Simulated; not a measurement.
Interlayer sliding in a free bilayer taken from bulk ZrSe₂ (CdI2 type): the upper half of the atoms below is shifted in the plane.

```xyz
6
Lattice="3.7351 0.0000 0.0000 1.8675 3.2347 0.0000 0.0000 0.0000 24.2291" Properties=species:S:1:pos:R:3 pbc="T T T"
Se     3.7351     2.1565     7.4795
Zr     0.0000     0.0000     9.0842
Se     1.8675     1.0782    10.6840
Se     3.7351     2.1565    13.5451
Zr     0.0000     0.0000    15.1449
Se     1.8675     1.0782    16.7496
```

In-plane vectors a = (3.735, 0.000) Å, b = (1.868, 3.235) Å, area 12.08 Å². The shift is s times the vector a (length 3.735 Å), so s = 1 restores the start. Atoms relax along the normal only. γ = [E(shift) − E(0)] / area.

All values below come from PBE-D3(BJ) (plane waves to 420 eV, PAW, scalar-relativistic). k mesh 14×14×1 (Γ-centred), Fermi-Dirac smearing 0.05 eV. Energies are extrapolated to zero smearing. At this level the bands of ZrSe2 touch or barely overlap; measurements give the solid a gap. ZrSe2 is run without spin polarisation. ZrSe2 was relaxed with its symmetry unable to fall. The zero of γ is zero shift. The last digit holds for this mesh only.

```csv
s,γ (mJ/m²)
0.000,0
0.083,11
0.167,withheld
0.250,67
0.333,89
0.417,103
0.500,107
0.583,103
0.667,89
0.750,67
0.833,withheld
0.917,11
```

Fit a Fourier form (three harmonics of 1 − cos and sin) to the given rows and predict γ at s = 0.167.

Least squares on the 10 given rows: γ = (52.9)·[1 − cos(2πs)] + (6.6)·[1 − cos(4πs)] + (0.8)·[1 − cos(6πs)], in mJ/m²; root-mean-square residual 0.2 mJ/m². At 0.167 the fit gives 38 mJ/m²; the calculation gives 38 mJ/m², the same to the digits shown. 

(The slope of γ gives the shear force per area between the displaced halves; near zero shift its curvature is an elastic stiffness.)
